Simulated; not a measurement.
Si3N4:
```xyz
14
Lattice="0.0000 3.8716 3.8716 3.8716 0.0000 3.8716 3.8716 3.8716 0.0000" Properties=species:S:1:pos:R:3 pbc="T T T"
Si     2.9037     2.9037     4.8395
Si     2.9037     4.8395     2.9037
Si     4.8395     4.8395     4.8395
Si     4.8395     2.9037     2.9037
Si     1.9358     1.9358     1.9358
Si     0.0000     0.0000     0.0000
N      6.7177     6.7177     6.7177
N      2.9614     4.7818     4.7818
N      4.8972     4.8972     6.7177
N      4.7818     2.9614     4.7818
N      6.7177     4.8972     4.8972
N      2.9614     2.9614     2.9614
N      4.8972     6.7177     4.8972
N      4.7818     4.7818     2.9614
```

Relaxed with DFT-PBEsol with PAW potentials. Indices refer to the conventional cell of Fd-3m, a = b = c = 7.7433 Å, α = β = γ = 90.00°.

Task: Simulate the powder diffraction pattern (neutron, λ = 1.5401 Å; lines above 1 %) up to 2θ = 90°.

Result: Simulated powder pattern, neutron, λ = 1.5401 Å (kinematic, ideal powder, no thermal factors, coherent scattering alone; the 30 strongest lines at most, above 1 %, up to 2θ = 90°):

```
2θ (°)  d (Å)  I/Imax (%)          hkl
------  -----  ----------  -----------
19.84   4.471         3.7        (111)
32.67   2.738         2.9        (220)
38.52   2.335         8.3        (311)
40.30   2.235          54        (222)
46.88   1.936          64        (400)
51.38   1.776         1.3        (331)
58.31   1.581         1.6        (422)
62.23   1.490          17  (511)+(333)
68.47   1.369         100        (440)
72.08   1.309         2.3        (531)
81.40   1.181         2.8        (533)
82.55   1.167          51        (622)
87.10   1.118          34        (444)
```

The cell was relaxed with PBEsol under the symmetry of its start; phonons on a q-mesh show no instability.

Potentials: the earlier of the program's two PAW sets. The files were generated under PBE; for other functionals the program regenerates the frozen cores, and for LDA and PBEsol the local potential too.
